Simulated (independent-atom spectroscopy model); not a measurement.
Simulated for a thin foil from relativistic binary-encounter-Bethe cross sections with tabulated yields, Coster-Kronig feeding and branching; no absorption or detector response. Only a fixed set of main lines is modelled (Kα, Kβ; from Sc Lℓ, Lη, Lα, Lβ1-4,6,15, Lγ1-3; from Gd Mα and Mβ, which are rough), and Siegbahn partners within 80 eV are merged at their weighted mean. Lines under 0.5 % are left out. Conditions: 300 keV beam, spectrum up to 20 keV.

**Question.** Which composition gives this spectrum?

```csv
energy (keV),relative intensity
0.525,92.7
1.482,1.3
1.694,32.1
1.752,13.8
1.823,1.9
1.909,100.0
1.977,30.5
7.822,3.2
8.904,65.9
9.336,0.72
10.176,3.9
10.217,0.76
10.354,26.8
10.511,4.8
10.596,11.9
12.096,5.1
12.466,2.2
13.375,21.6
14.958,3.4
```

In this model the signal per atom, relative to the largest, is 0.309 for the peak at 0.525, 0.642 for the peak at 1.694, 1.00 for the peak at 1.909.

A. RbOs₂O₆
B. Rb₂Os₂O₇
C. Rb₂Os₃O₆
D. RbOsO₃

**Answer.** A. Assignments: 0.525 O Kα1,2, 1.482 Rb Lℓ, 1.694 Rb Lα1,2, 1.752 Rb Lβ1, 1.823 Rb Lβ3,4, 1.909 Os Mα1,2, 1.977 Os Mβ, 7.822 Os Lℓ, 8.904 Os Lα1,2, 9.336 Os Lη, 10.176 Os Lβ4, 10.217 Os Lβ6, 10.354 Os Lβ1, 10.511 Os Lβ3, 10.596 Os Lβ2,15, 12.096 Os Lγ1, 12.466 Os Lγ2,3, 13.375 Rb Kα1,2, 14.958 Rb Kβ1,3. Intensity over signal per atom gives O 92.7/0.309 ≈ 300, Rb 32.1/0.642 ≈ 50, Os 100.0/1.00 ≈ 100, in the ratio 6 : 1 : 2.
